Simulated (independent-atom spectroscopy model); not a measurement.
## Dy₆Al₇Cu₁₆: ion backscattering

Material: Dy₆Al₇Cu₁₆, density 7.784 g/cm³ (from a DFT-relaxed cell). Simulated ion backscattering from a thin film (Rutherford cross sections with L'Ecuyer screening, mean atomic weights, no energy loss or resonances); ideal resolution, and atoms about as light as the ion give no peak.

Input settings:

```yaml
task: "rbs"
elements: ["Dy", "Al", "Cu"]
counts: [6, 7, 16]
density: 7.784   # g/cm^3
ion: "H"
ion_energy: 0.3   # MeV
scattering_angle: 170   # deg
```

Conditions: 0.3 MeV ¹H ions, scattering angle 170°.

```csv
energy (keV),assignment,relative intensity,kinematic factor,cross section (b/sr)
258.7,Al,4.7,0.8622,2.45
281.7,Cu,53.0,0.9390,12.1
292.7,Dy,100.0,0.9757,60.9
```
